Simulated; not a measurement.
Question: Bulk modulus by a P(V) fit from PBE minus that from PBEsol (% of the latter), each on its own relaxed cell (plane waves, PAW; no spin–orbit coupling, no Hubbard U), over 30 phases of the class «intermetallics»: what sign and size do you expect?

Answer: Mean -9 %, median -9 %, mean absolute 9 %; eight in ten lie between -13 and -7 %, and 0 % are above zero.

Some cases that may be named, with their rank among the 30 from the lowest: ScAg3, Cu3Au type -18 % (rank 1); AlAg, rock salt -16 % (rank 2); NbRu, rock salt -9 % (rank 15); NbIr, rock salt -9 % (rank 16); ZrTa, Pmma (Ta on 2e, Zr on 2f) -6 % (rank 29); TaAl, L1₀ or tetragonal B2 -6 % (rank 30).

The phases are those computed here (of each formula those with measured values and the lowest at some level), not a balanced benchmark, and neither functional is the truth. Pairs that end in unlike spin orders or unlike minima (c/a over 6 % apart, 30 % for weakly bound crystals), magnets with 4f shells, solids of gases and phases set aside for tests are left out.

3 of the phases carry moments, in the orders computed and without U.

Typed or built starts, not in the databases checked: ScAg3, Cu3Au type; AlAg, rock salt; NbRu, rock salt; NbIr, rock salt; ZrTa, Pmma (Ta on 2e, Zr on 2f); TaAl, L1₀ or tetragonal B2. Unstable at this level: AlAg, rock salt with PBEsol; NbRu, rock salt with PBEsol; NbIr, rock salt with PBEsol. All cells were relaxed under the symmetry of their starts (and spin orders); stability against distortions was not tested throughout. Named crystals with no word on spin ran without spin polarisation. Spin–orbit coupling is left out wherever it is not named.

Potentials: the earlier of the program's two PAW sets. The files were generated under PBE; for other functionals the program regenerates the frozen cores, and for LDA and PBEsol the local potential too.

The program is a plane-wave DFT code.
